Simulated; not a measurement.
YOF:
Space group R-3m, hexagonal axes (No. 166); a = 3.7376 Å, b = 3.7376 Å, c = 18.5733 Å, α = 90.00°, β = 90.00°, γ = 120.00°

```tsv
atom	site	symmetry	x	y	z
Y	6c	3m	0.0000	0.0000	0.2582
O	6c	3m	0.0000	0.0000	0.3788
F	6c	3m	0.0000	0.0000	0.1304
```
(The calculation used a cell of 6 atoms; values per cell refer to that cell.)

Relaxed at zero pressure with plane-wave PAW LDA.

### Question
The volume is lowered by 9 % and shape and atoms relax at that volume. What pressure results, and how do the axes share the change?

### Answer
18.7 GPa; a -2.9 %, b -2.9 %, c -3.4 %; the energy rises by 60 meV/atom.

### Question
The gap sampled on the k-mesh is 4.96 eV before. And after?

### Answer
5.10 eV.

### Question
Give the new structure.

### Answer

Space group R-3m, hexagonal axes (No. 166); a = b = 3.628 Å, c = 17.935 Å, α = β = 90.00°, γ = 120.00°

| atom | site | symmetry | x | y | z |
|---|---|---|---|---|---|
| Y | 6c | 3m | 0.0000 | 0.0000 | 0.2573 |
| O | 6c | 3m | 0.0000 | 0.0000 | 0.3794 |
| F | 6c | 3m | 0.0000 | 0.0000 | 0.1306 |

The phase is kept; no other phase was compared at this pressure.

The workflow started from a Materials Project entry (that database holds measured and hypothetical structures alike); the Crystallography Open Database files this formula in space group No. 166, but the cells were not matched. Whether it is the stable phase at ambient conditions was not checked. The cell was relaxed with LDA under the symmetry of its start; of distortions, only those at the zone centre were tested. The run is not spin-polarised. Scalar-relativistic: spin–orbit coupling is off unless named, which matters more the heavier the elements.

Potentials: the later of the program's two PAW sets.
